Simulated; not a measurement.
Input:

Input:
```yaml
crystal:
  lattice:
    - [1.827431067, -2.389791052, 0.0]
    - [1.827431067, 2.389791052, 0.0]
    - [0.0, 0.0, 4.7818596442]
  atoms:
    - { symbol: Nb, position: [0.75, 0.25, 0.2676222404] }
    - { symbol: Nb, position: [0.25, 0.75, 0.7323777596] }
    - { symbol: H, position: [0.25, 0.25, 0.0] }
    - { symbol: H, position: [0.75, 0.75, 0.0] }
kpoints:
  mp_grid: { grid: [14, 14, 9] }
  band_path:
    path:
      - [[0.0, 0.0, 0.0], [-0.5, 0.5, 0.0], [-0.3961847788, 0.6038152212, 0.0]]  # Γ-Y-C_0
      - [[0.3961847788, 0.3961847788, 0.0], [0.0, 0.0, 0.0], [0.0, 0.0, 0.5], [0.3961847788, 0.3961847788, 0.5]]  # Σ_0-Γ-Z-A_0
      - [[-0.3961847788, 0.6038152212, 0.5], [-0.5, 0.5, 0.5], [-0.5, 0.5, 0.0]]  # E_0-T-Y
      - [[0.0, 0.0, 0.0], [0.0, 0.5, 0.0], [0.0, 0.5, 0.5], [0.0, 0.0, 0.5], [-0.5, 0.5, 0.5]]  # Γ-S-R-Z-T
    npoints: 10
hamiltonian:
  xc: r2scan
  pseudopotentials: { kind: paw }
scf:
  n_extra_bands: 8
  convergence: { dr2_threshold: 0.0000000001 }
  occupations: { method: gaussian, width: 0.05 }
checkpoint: { write: metal.run }
output:
  forces: true
  stress: true
  eigenvalues: true
  cutoff_correction: 700 eV
  dos:
    e_range: [-15.0, 12.0]
    de: 0.05
    nscf_kmesh: { grid: [21, 21, 13] }
    projected: { site_lists: { cell: [H, Nb] } }
```

Output (shortened):

```
Pseudopotential: Nb, paw, valence charge 13
Pseudopotential: H, paw, valence charge 1
Functional definition: r2SCAN
Crystal: 4 atoms, lattice volume = 41.766 Å³
Basis set: ecut = 500 eV, 1071 PW (Γ), exchange–correlation on 96×96×144 points (64 copies of the dense FFT grid, shifted against one another)
Bands: 22, of which v1, the nominal top of the filled ones, is band 14 counted from 1 (13 counted from 0)
Symmetry: 8 space group operations
Space group: Cmme (ITA 67), of the structure as read, at distance tolerance 3.5e-5 Å
k-points: 285 of 1764
SCF iter   1: F=—  HF=-9159.980135 eV  |F-HF|=—  |Δ(HF+E_count)|=         —  Δρ=1.13e-2  dr2=4.90e-2  dr2_τ=4.56e-2  ethr=1.77e-3  ⟨swp⟩=5.8  Hψ=30085  notcnv=0  defer=89
preconditioner: auto → Kerker (q_TF=auto, 2.552 Å⁻¹)
SCF iter   2: F=—  HF=-9159.985716 eV  |F-HF|=—  |Δ(HF+E_count)|=   5.58e-3  Δρ=6.73e-3  dr2=1.55e-2  dr2_τ=7.20e-4  ethr=1.75e-4  ⟨swp⟩=2.0  Hψ=11911  notcnv=0  defer=584
SCF iter   3: F=—  HF=-9159.983894 eV  |F-HF|=—  |Δ(HF+E_count)|=   1.82e-3  Δρ=1.06e-3  dr2=1.87e-4  dr2_τ=3.83e-5  ethr=5.52e-5  ⟨swp⟩=2.9  Hψ=11263  notcnv=0  defer=584
SCF iter   4: F=—  HF=-9159.984129 eV  |F-HF|=—  |Δ(HF+E_count)|=   2.35e-4  Δρ=3.88e-4  dr2=2.99e-5  dr2_τ=2.62e-6  ethr=6.66e-7  ⟨swp⟩=2.2  Hψ=7777  notcnv=0  defer=584
SCF iter   5: F=—  HF=-9159.984162 eV  |F-HF|=—  |Δ(HF+E_count)|=   3.34e-5  Δρ=5.81e-5  dr2=8.67e-7  dr2_τ=1.08e-7  ethr=1.07e-7  ⟨swp⟩=2.5  Hψ=9292  notcnv=0  defer=584
SCF iter   6: F=—  HF=-9159.984163 eV  |F-HF|=—  |Δ(HF+E_count)|=   9.77e-7  Δρ=1.64e-5  dr2=9.17e-8  dr2_τ=2.06e-9  ethr=3.10e-9  ⟨swp⟩=2.8  Hψ=9753  notcnv=0  defer=584
SCF iter   7: F=—  HF=-9159.984163 eV  |F-HF|=—  |Δ(HF+E_count)|=   3.43e-8  Δρ=5.42e-6  dr2=1.19e-8  dr2_τ=3.76e-10  ethr=3.27e-10  ⟨swp⟩=2.1  Hψ=7084  notcnv=0  defer=584
SCF iter   8: F=—  HF=-9159.984163 eV  |F-HF|=—  |Δ(HF+E_count)|=   4.18e-9  Δρ=1.18e-6  dr2=9.30e-10  dr2_τ=2.53e-11  ethr=4.26e-11  ⟨swp⟩=2.0  Hψ=7338  notcnv=0  defer=584
SCF iter   9: F=-9159.984163 eV  HF=-9159.984163 eV  |F-HF|=1.27e-11  |Δ(HF+E_count)|=  2.51e-10  Δρ=2.84e-7  dr2=2.21e-11  dr2_τ=9.60e-13  ethr=1.00e-12  ⟨swp⟩=9.2  Hψ=25258  notcnv=0
SCF 1 converged in 9 iterations: F = -9159.984163 eV  dr2 = 2.21e-11
NSCF: frozen V_eff on 114 k-points
NSCF: frozen V_eff on 847 k-points
SCF converged after 9 iterations
Free energy (F): -9159.984163 eV
Harris-Foulkes:  -9159.984163 eV  (|F-HF|=1.27e-11)
Internal energy: -9159.983044 eV  (E = F + TS)
E sigma→0 (E₀):  -9159.983603 eV
Entropy (-TS):   -0.001120 eV (-0.280 meV/atom)
Estimated correction to a cutoff of 700 eV: -0.007403 eV
Fermi energy:    16.355055 eV
--- Per-component energies (eV) ---
  E_band       = -200.773418
  E_kinetic    = 815.441476
  E_local      = -1489.875161  (includes V_loc(G=0)·N_el)
  E_nonlocal   = 239.754754
  E_hartree    = 459.934559
  E_xc         = -358.618386
  E_vxc        = -500.070066  (∫ρ·V_xc dr)
  E_paw        = -6180.830220  (= ΣΔE_a)
  E_vpaw       = -216.667004  (= ΣTr[D̂ρ^β])
  E_aug_tail   = -0.000904  (compensation charges beyond the density's cutoff)
  E_vtau       = 30.774357  (kinetic-family band-sum trace: ∫τ·v_τ [+ j·A + Jᵃ·Aᵃ] dr)
  E_ewald      = -2645.404299
  E_core_change = -0.384861  (= ΣΔE_core)
  E_smearing   = -0.001120  (= −TS)
  E_closure    =  0.000000  (closes the sum)
  Σ components = -9159.984163   (vs F -9159.984163, Δ=0.00e0)
  [band-id]    e_kinetic+e_local+e_nonlocal+2·e_hartree+e_vxc+e_vpaw+e_augmentation_tail+e_vtau = -200.773430   (vs E_band -200.773418, Δ=-1.22e-5)
--- Forces (eV/Å), atoms counted from 1 ---
  atom   1  Nb     0.00000000     0.00000000     0.00292772
  atom   2  Nb     0.00000000     0.00000000    -0.00292772
  atom   3  H      0.00000000     0.00000000     0.00000000
  atom   4  H      0.00000000     0.00000000     0.00000000
  max |Σ_I F_I| component: 0.00e0 eV/Å
--- Stress (GPa, compression-positive) ---
       -0.006212       0.000000       0.000000
        0.000000       0.005253       0.000000
        0.000000       0.000000      -0.017366
  P = ⅓ Tr σ = -0.0061 GPa (-0.061 kbar)
--- Band table (eV; the first three rows and the last of 285) ---
  k-point 0: bands = ["-40.6421", "-40.4612", "-16.4866", "-15.8067", "-15.5009", "-15.4693", "-15.4465", "-15.4305", "5.9492", "11.3279", "12.0225", "14.6233", "15.4676", "15.5761", "16.7049", "17.6990", "19.2629", "19.2641", "19.2965", "20.4276", "21.1788", "25.5400"]
  k-point 1: bands = ["-40.6375", "-40.4659", "-16.4588", "-15.7978", "-15.5013", "-15.4994", "-15.4480", "-15.4401", "6.0238", "11.3738", "12.0070", "14.4952", "15.3944", "15.5784", "16.7062", "17.7188", "19.1252", "19.2023", "19.2835", "20.6644", "20.8507", "25.7563"]
  k-point 2: bands = ["-40.6248", "-40.4790", "-16.3786", "-15.7727", "-15.5923", "-15.4951", "-15.4668", "-15.4522", "6.2243", "11.5015", "11.9198", "14.2518", "14.9680", "15.9064", "16.6848", "17.7811", "18.8591", "18.9642", "19.2360", "20.0487", "21.2349", "26.3734"]
  k-point 284: bands = ["-40.4471", "-40.3943", "-16.2897", "-16.1948", "-16.0977", "-15.9242", "-15.9123", "-15.7169", "8.1857", "11.6271", "13.0834", "13.1327", "14.1583", "15.6087", "16.6623", "17.4819", "20.7328", "20.9310", "21.6216", "23.0976", "23.7985", "24.5995"]
```

Cost: very roughly 80 core-seconds on shared cores.

The first step of the workflow began from a Materials Project structure, measured or hypothetical; the Crystallography Open Database copy checked does not list it. Whether it is the stable phase at ambient conditions was not checked. The r²SCAN relaxation kept the symmetry of its start; its stability against distortions is not shown here. No spin polarisation was allowed. Spin–orbit coupling is left out wherever it is not named.

Potentials: the later of the program's two PAW sets.

The program is a plane-wave DFT code.
